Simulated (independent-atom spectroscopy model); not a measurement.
X-ray reflectivity of C / WSe₂ / LiF / Si

Calculated: specular X-ray reflectivity by Parratt recursion with Névot-Croce roughness and Henke factors; no beam divergence or background; θ is the grazing angle of incidence, not 2θ. Photon energy 8047.8 eV; layers from the top.

```csv
layer,density (g/cm³),thickness (nm),roughness of its top (nm)
C,2.02,1.67,0.45
WSe₂,8.82,12.7,0.56
LiF,2.53,15.2,0.23
Si,2.33,substrate,0.34
```

(θ (°), log₁₀ R): (0.080, -0.01), (0.110, -0.01), (0.140, -0.02), (0.170, -0.02), (0.200, -0.03), (0.230, -0.04), (0.260, -0.05), (0.290, -0.07), (0.320, -0.10), (0.350, -0.15), (0.380, -0.24), (0.410, -0.41), (0.440, -0.71), (0.470, -1.24), (0.500, -2.16), (0.530, -2.12), (0.560, -1.69), (0.590, -1.56), (0.620, -1.57), (0.650, -1.70), (0.680, -1.92), (0.710, -2.26), (0.740, -2.82), (0.770, -4.29), (0.800, -3.41), (0.830, -2.83), (0.860, -2.60), (0.890, -2.53), (0.920, -2.56), (0.950, -2.66), (0.980, -2.83), (1.010, -3.09), (1.040, -3.47), (1.070, -4.01), (1.100, -4.20), (1.130, -3.81), (1.160, -3.54), (1.190, -3.41), (1.220, -3.36), (1.250, -3.37), (1.280, -3.43), (1.310, -3.53), (1.340, -3.67), (1.370, -3.86), (1.400, -4.08), (1.430, -4.28), (1.460, -4.35), (1.490, -4.28), (1.520, -4.15), (1.550, -4.04)

The reflectivity stays below one half from 0.41° on. Away from its ends the grid shows 4 minima deeper than 0.02 in log₁₀ R, and log₁₀ R is -4.0 at 1.55°.
